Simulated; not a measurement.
LuPd3 (Cu3Au type), relaxed with r²SCAN (plane waves, PAW): a = b = c = 4.049 Å, α = β = γ = 90.00°.

* **ΔH_f (eV/atom)**: -0.93

Problem. The same phase is relaxed and computed with PBE in the same code. What are the cell and these values now?

Solution. a = b = c = 4.089 Å, α = β = γ = 90.00°.

- ΔH_f (eV/atom) = -0.88

Standing as an ambient phase not checked: LuPd3, Cu3Au type. All cells were relaxed under the symmetry of their starts (and spin orders); stability against distortions was not tested throughout. Rows with no word on spin ran without spin polarisation. Scalar-relativistic: spin–orbit coupling is off unless named, which matters more the heavier the elements.

Potentials: the later of the program's two PAW sets.

The program is a plane-wave DFT code.

Formation energies count from the lowest solids of the elements computed at the same level, not from gases.
